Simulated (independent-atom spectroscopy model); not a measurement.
## Electron backscattering and penetration of LiTi₃O₄

Material: LiTi₃O₄, density 4.738 g/cm³ (from a DFT-relaxed cell). Simulated by single-scattering Monte Carlo in a thick homogeneous target (6000 tracks per energy, so values carry statistical noise): Dirac partial-wave elastic cross sections of free atoms and continuous slowing down by the Joy-Luo formula, without straggling or secondary electrons. Tracks are followed down to 3 % of the beam energy or 100 eV, whichever is larger.

Input settings:

```yaml
task: "sem"
elements: ["Li", "Ti", "O"]
counts: [1, 3, 4]
density: 4.738   # g/cm^3
beam_energy: [2, 3, 30]   # keV
tilt: 0   # deg
```

Beam tilt 0° from the normal.

```csv
beam (keV),backscatter coefficient,mean exit energy / beam energy,depth holding 99 % of tracks (nm),median deposition depth (nm),radius holding 90 % of exits (nm)
2,0.21,0.63,43,15,24
3,0.20,0.65,81,28,45
30,0.18,0.61,3800,1300,2300
```

Run: 1.1 s of CPU time on 1 thread of Intel(R) Xeon(R) Processor @ 2.60GHz (shared host), peak memory 0.87 GiB.
